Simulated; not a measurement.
The relaxed structure here is a generated cell of BaS3: the first start was made by placing the elements on the sites of a structure type, and the end was not matched to a known phase here, so it may be hypothetical. Known forms of BaS3 include space group No. 113.

A relaxed structure of BaS3. Computed with r2SCAN (plane waves to 500 eV, PAW, scalar-relativistic).

```
CELL_PARAMETERS angstrom
      6.28228     0.00000     0.00000
     -3.14114     5.44061     0.00000
      0.00000     0.00000     6.17299
ATOMIC_POSITIONS crystal
  S  0.79288 0.58576 0.25000
  S  0.20712 0.79288 0.75000
  S  0.41424 0.20712 0.25000
  S  0.20712 0.41424 0.75000
  S  0.79288 0.20712 0.25000
  S  0.58576 0.79288 0.75000
  Ba 0.33333 0.66667 0.25000
  Ba 0.66667 0.33333 0.75000
```

Problem. Find the space group and the Wyckoff positions (tolerance 0.01 Å).

Solution. Space group P6₃/mmc (No. 194); a = b = 6.282 Å, c = 6.173 Å, α = β = 90.00°, γ = 120.00°

| atom | site | symmetry | x | y | z |
|---|---|---|---|---|---|
| S | 6h | mm2 | 0.4142 | 0.2071 | 0.2500 |
| Ba | 2c | -6m2 | 0.3333 | 0.6667 | 0.2500 |

This is the AFLOW prototype A3B_hP8_194_h_c (D0_19, as in Ni3Sn).

Problem. Give the shortest distances between elements (the closest pairs, up to four, under 3.6 Å).

Solution. S–S 2.38 Å; Ba–S 3.17 Å.

The volume per atom comes out as 26.37 Å³, the density is 3.68 g/cm³ and the band gap is no gap (metallic). The density of states at the Fermi level is about 0.58 states/eV/atom (0.05 eV Fermi–Dirac broadening, 9×9×8 k-mesh).

The calculation was run without spin polarisation, so a magnetic state is not ruled out.

The run could not lose the symmetry of its start, so the end can be a saddle point.
